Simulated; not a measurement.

unnamed code (PAW, plane waves), atoms fixed. The base input:

```yaml
crystal:
  lattice:
    - [10.821878, 0.000000, 0.000000]
    - [0.000000, 10.821878, 0.000000]
    - [0.000000, 0.000000, 5.410939]
  atoms:
    - { symbol: Ga, position: [0.004382, 0.003530, 0.990829] }
    - { symbol: Ga, position: [0.001164, 0.499784, 0.004428] }
    - { symbol: Ga, position: [0.506634, 0.997888, 0.983006] }
    - { symbol: Ga, position: [0.498476, 0.495780, 0.978964] }
    - { symbol: Ga, position: [0.249241, 0.248052, 0.008075] }
    - { symbol: Ga, position: [0.246923, 0.752827, 0.985546] }
    - { symbol: Ga, position: [0.754930, 0.254256, 0.995245] }
    - { symbol: Ga, position: [0.750228, 0.751347, 0.987619] }
    - { symbol: Ga, position: [0.246741, 0.999274, 0.503417] }
    - { symbol: Ga, position: [0.246606, 0.501842, 0.497082] }
    - { symbol: Ga, position: [0.750988, 0.998037, 0.497713] }
    - { symbol: Ga, position: [0.742963, 0.492402, 0.502339] }
    - { symbol: Ga, position: [0.004204, 0.242145, 0.497709] }
    - { symbol: Ga, position: [0.997413, 0.747584, 0.503976] }
    - { symbol: Ga, position: [0.496355, 0.253869, 0.493001] }
    - { symbol: Ga, position: [0.502058, 0.749666, 0.502385] }
    - { symbol: P, position: [0.125430, 0.120086, 0.256299] }
    - { symbol: P, position: [0.126153, 0.627284, 0.240784] }
    - { symbol: P, position: [0.625006, 0.122652, 0.246432] }
    - { symbol: P, position: [0.623742, 0.623159, 0.242074] }
    - { symbol: P, position: [0.381012, 0.376073, 0.251869] }
    - { symbol: P, position: [0.368711, 0.867758, 0.259948] }
    - { symbol: P, position: [0.871880, 0.369167, 0.246766] }
    - { symbol: P, position: [0.876371, 0.878223, 0.246087] }
    - { symbol: P, position: [0.378974, 0.130175, 0.742779] }
    - { symbol: P, position: [0.377986, 0.621349, 0.749912] }
    - { symbol: P, position: [0.873245, 0.121080, 0.749457] }
    - { symbol: P, position: [0.870010, 0.627846, 0.757389] }
    - { symbol: P, position: [0.122712, 0.380314, 0.742078] }
    - { symbol: P, position: [0.124013, 0.871396, 0.749202] }
    - { symbol: P, position: [0.631388, 0.372676, 0.752199] }
    - { symbol: P, position: [0.626594, 0.873039, 0.757596] }
  symmetry: { detect: false }
kpoints:
  mp_grid: { grid: [1, 1, 1], shift: [0.25, 0.25, 0.25] }
hamiltonian:
  xc: pbesol
scf:
  occupations: { method: fermi_dirac, width: 0.01 }
output:
  forces: true
  eigenvalues: true
  stress: true
  populations: true
  eigenstates: { kpoints: [[0.25, 0.25, 0.25]], e_range: [-6.0, 6.0], localisation: true }
  write_density: true
  write_potential: true
  elf: true
  volumetric_format: npy
```

Command:

```sh
dft run in.yaml --threads 2 --pin off --max-ram 19000MiB --runs-dir r --events-out ev --progress --plain --backend cuda --devices 0, --max-vram 18GiB
```

It converged in 8 iterations and 3.2 s of wall time on one NVIDIA H100 with 2 processor threads, on a host shared with other runs; peak host memory 1.4 GiB; largest force component 1.43 eV/Å, pressure 1.71 GPa. The cutoff was the default, 420 eV. The base isn't a converged reference: it has few k points, and its atoms are unrelaxed. Each run below changes the keys shown and caps the iterations.

| run | changed | ending | iterations | free energy less the base (meV per atom) | rms change of forces (eV/Å) | change of pressure (GPa) | wall time (s, shared host) |
| --- | --- | --- | --- | --- | --- | --- | --- |
| 1 | ecutwfc 800 eV, max_iter 80, total_charge 2 | converged | 9 | other zero | 0.416 | 0.70 | 2.1 GPU |
| 2 | occupations cold, max_iter 50 | converged | 8 | 0.0 | 0.000 | 0.00 | 2 GPU |
| 3 | mixing algorithm anderson, accuracy low, max_iter 2 | not converged | – | – | – | – | – |
| 4 | max_iter 4, dispersion rvv10, total_charge -1 | refused | – | – | – | – | – |
| 5 | n_extra_bands 1, xc lda, max_iter 80 | converged | 8 | other zero | 0.032 | -2.30 | 1.6 GPU |
| 6 | dispersion rvv10, max_iter 80 | refused | – | – | – | – | – |
| 7 | mixing algorithm linear, mixing beta 1.5, max_iter 80 | refused | – | – | – | – | – |
| 8 | mixing algorithm anderson, n_extra_bands 4, initial_magnetization 2, max_iter 90 | converged | 16 | 0.0 | 0.000 | 0.00 | 2.7 GPU |

«Other zero»: another functional, charge or dispersion term moves the zero of energy, so the difference says nothing of accuracy.

Question: Which changes leave the result alone, and which of the same physical model moves the forces most?

Answer: The forces move by under 0.002 eV/Å in runs 2, 8. Among the runs with the same functional, charge and dispersion term, none moves them by over 0.01 eV/Å.

Question: Why did some runs give no result?

Answer: - run 3: did not converge after 2 iterations: dr2 = 4.92e-2 (threshold 1.00e-7), under the density mixer `anderson`;
- run 4: inconsistent input (hamiltonian.dispersion, hamiltonian.xc): `dispersion: rvv10` has no transferable b for PBE exchange — Sabatini et al. (2013) fitted b=6.3 to rPW86, and the PBE refits of Peng & Perdew (2017) are task-dependent (b=6.6 S22 / b=10.0 layered). …
- run 6: inconsistent input (hamiltonian.dispersion, hamiltonian.xc): `dispersion: rvv10` has no transferable b for PBE exchange — Sabatini et al. (2013) fitted b=6.3 to rPW86, and the PBE refits of Peng & Perdew (2017) are task-dependent (b=6.6 S22 / b=10.0 layered). …
- run 7: YAML parse error: error: line 47 column 35: unknown variant `linear`, expected one of auto, anderson, broyden, msr1
